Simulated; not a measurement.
Polymorphs of MgO, each relaxed with DFT-PBEsol with PAW potentials:

A: P4_2/mnm, a = 5.511 Å, b = 5.511 Å, c = 3.276 Å, α = 90.00°, β = 90.00°, γ = 90.00°

B: P6_3/mmc, a = b = 3.4943 Å, c = 4.1951 Å, α = β = 90.00°, γ = 120.00°

C: CsCl type (Pm-3m), a = b = c = 2.634 Å, α = β = γ = 90.00°

D: rock salt (Fm-3m), a = b = c = 4.2150 Å, α = β = γ = 90.00°

E: P3m1, a = b = 3.266 Å, c = 15.508 Å, α = β = 90.00°, γ = 120.00°

F: R-3m, a = 2.9683 Å, b = 2.9683 Å, c = 59.3863 Å, α = 90.00°, β = 90.00°, γ = 120.00°

**Question.** Rank these by energy per atom at 0 K (lowest first), as PBEsol gives it.

**Answer.** D (+0 meV/atom), F (+60 meV/atom), B (+66 meV/atom), E (+131 meV/atom), A (+143 meV/atom), C (+737 meV/atom)

**Question.** Give each one's gap.

**Answer.** A 3.36 eV; B 3.28 eV; C 2.47 eV; D 4.62 eV; E 3.44 eV; F 4.01 eV.

Typed or built starts, not in the databases checked: A. Not the usual ambient phase: A; B; C; E; F. Unstable at this level: C. All cells were relaxed under the symmetry of their starts (and spin orders); stability against distortions was not tested throughout.

Energies hold the estimated change up to a 700 eV cutoff; steps of a few meV lie near the error of the meshes.

Potentials: the earlier of the program's two PAW sets. The files were generated under PBE; for other functionals the program regenerates the frozen cores, and for LDA and PBEsol the local potential too.
